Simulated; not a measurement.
Given:

MoS2:
```cif
data_Mo3S6
_chemical_formula_sum 'Mo3 S6'
_space_group_name_H-M_alt 'R3m :H'
_space_group_IT_number 160
_space_group_name_Hall 'R 3 -2"'
_cell_length_a 3.12636
_cell_length_b 3.12636
_cell_length_c 17.97320
_cell_angle_alpha 90.000
_cell_angle_beta 90.000
_cell_angle_gamma 120.000
loop_
_atom_site_label
_atom_site_type_symbol
_atom_site_symmetry_multiplicity
_atom_site_Wyckoff_symbol
_atom_site_fract_x
_atom_site_fract_y
_atom_site_fract_z
_atom_site_occupancy
Mo1 Mo 3 a 0.00000 0.00000 0.00024 1
S1 S 3 a 0.00000 0.00000 0.58052 1
S2 S 3 a 0.00000 0.00000 0.75322 1
```
(The calculation used a cell of 3 atoms; values per cell refer to that cell.)

This is the LDA-relaxed structure.

Task: All from DFT-LDA with PAW potentials, unless another level is named. Estimate the Born charges (a third of the trace).

Result: Mo -1.05, S +0.49 to +0.56 e.

Task: Predict the electronic dielectric constant ε∞ (DFPT).

Result: 15.7 (xx = yy), 7.75 (zz).

The LDA relaxation kept the symmetry of its start; of distortions, only those at the zone centre were tested. The run is not spin-polarised. A crystal of weakly bound layers computed without a dispersion correction: the cell and the soft elastic constants depend strongly on that. Spin–orbit coupling is left out wherever it is not named.

Potentials: the earlier of the program's two PAW sets. The files were generated under PBE; for other functionals the program regenerates the frozen cores, and for LDA and PBEsol the local potential too.
